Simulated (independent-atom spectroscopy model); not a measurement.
# Angle-resolved photoemission from 1.9 nm Ti on Si

Model calculation of the angle-resolved photoelectron peak ratio of a uniform film on a substrate, with effective attenuation lengths from TPP-2M inelastic mean free paths (nominal band gaps) corrected for elastic scattering by the single-scattering albedo, Dirac-Hartree-Slater cross sections, magic-angle geometry in the dipole approximation. Angles are from the surface normal. Film Ti (4.46 g/cm³) on Si (2.33 g/cm³), photon energy 1486.7 eV, peaks Ti 2p3/2 (film) and Si 2s (substrate).

Attenuation lengths: 1.83 nm for the film peak in the film, 2.30 nm for the substrate peak in the film and 2.75 nm in the substrate.

The ratio is R = R∞·[1 − exp(−d/(L_f cos θ))]/exp(−d/(L_s cos θ)), with L_f and L_s the first two lengths and R∞ = 3.992 the ratio of the bulk signals, which holds the third.

| emission angle (°) | film/substrate ratio |
| --- | --- |
| 0 | 5.89 |
| 10 | 6.01 |
| 20 | 6.43 |
| 30 | 7.24 |
| 40 | 8.71 |
| 45 | 9.88 |
| 50 | 11.6 |
| 55 | 14.1 |
